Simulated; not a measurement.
LaBi (rock salt)

Space group Fm-3m (No. 225); a = 6.661 Å, b = 6.661 Å, c = 6.661 Å, α = 90.00°, β = 90.00°, γ = 90.00°

```
atom  site  symmetry       x       y       z
----  ----  --------  ------  ------  ------
La      4b      m-3m  0.5000  0.5000  0.5000
Bi      4a      m-3m  0.0000  0.0000  0.0000
```
(The calculation used a cell of 2 atoms; values per cell refer to that cell.)

Grid over V/V₀ and (c/a)/(c/a)₀, subscript 0 meaning the relaxed cell; the conventional c axis lies along z; no internal relaxation.

Calculation: PBE (plane waves to 420 eV, PAW, scalar-relativistic). k mesh 12×12×12 (Γ-centred), Fermi-Dirac smearing 0.05 eV. The energy includes the smearing's −TS. With partly filled bands, the response to shear is sensitive to the k mesh, so small differences along c/a are uncertain. LaBi is run without spin polarisation. LaBi was relaxed with its symmetry unable to fall. Spin-orbit coupling is left out, though Bi is heavy. The last digit holds for this mesh only.

Changes of ΔE (meV/atom) from the point V/V₀ = 1.000, (c/a)/(c/a)₀ = 1.000 when one coordinate moves alone (two changes are said to add if the coupling is within 5 % of the smaller one, nearly so within 20 %):

```
point                               change
----------------------------------  ------
V/V₀ = 1.000, (c/a)/(c/a)₀ = 0.880   153.2
V/V₀ = 1.000, (c/a)/(c/a)₀ = 0.920    60.8
V/V₀ = 1.000, (c/a)/(c/a)₀ = 0.960    13.7
V/V₀ = 0.920, (c/a)/(c/a)₀ = 1.000    40.3
V/V₀ = 0.947, (c/a)/(c/a)₀ = 1.000    17.0
V/V₀ = 0.973, (c/a)/(c/a)₀ = 1.000     4.0
V/V₀ = 1.027, (c/a)/(c/a)₀ = 1.000     3.7
V/V₀ = 1.053, (c/a)/(c/a)₀ = 1.000    14.2
V/V₀ = 1.080, (c/a)/(c/a)₀ = 1.000    30.5
V/V₀ = 1.000, (c/a)/(c/a)₀ = 1.040    11.4
V/V₀ = 1.000, (c/a)/(c/a)₀ = 1.080    42.3
V/V₀ = 1.000, (c/a)/(c/a)₀ = 1.120    88.9
```

Q: Do the two effects add at V/V₀ = 1.080, (c/a)/(c/a)₀ = 0.960? Give the computed change.

A: The sum of the single changes is 30.5 + (13.7) = 44.2; the calculation gives 40.4, so the coupling contributes -3.8 (over 20 % of the smaller single change, not additive).

(A scan under strain: stresses follow from slopes of the energy per volume, elastic moduli from its curvatures.)
